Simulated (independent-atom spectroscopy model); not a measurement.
**Rb₂ZrF₆: electron backscattering and penetration**

Material: Rb₂ZrF₆, density 3.944 g/cm³ (from a cell in the Crystallography Open Database). Simulated by single-scattering Monte Carlo in a thick homogeneous target (6000 tracks per energy, so values carry statistical noise): Dirac partial-wave elastic cross sections of free atoms and continuous slowing down by the Joy-Luo formula, without straggling or secondary electrons. Tracks are followed down to 3 % of the beam energy or 100 eV, whichever is larger.

Beam tilt 30° from the normal.

| beam (keV) | backscatter coefficient | mean exit energy / beam energy | depth holding 99 % of tracks (nm) | median deposition depth (nm) | radius holding 90 % of exits (nm) |
| --- | --- | --- | --- | --- | --- |
| 3 | 0.31 | 0.68 | 110 | 32 | 60 |
| 15 | 0.33 | 0.70 | 1400 | 440 | 880 |
| 30 | 0.34 | 0.70 | 4500 | 1300 | 2700 |

Run: 1.5 s of CPU time on 1 thread of Intel(R) Xeon(R) Processor @ 2.60GHz (shared host), peak memory 0.87 GiB.
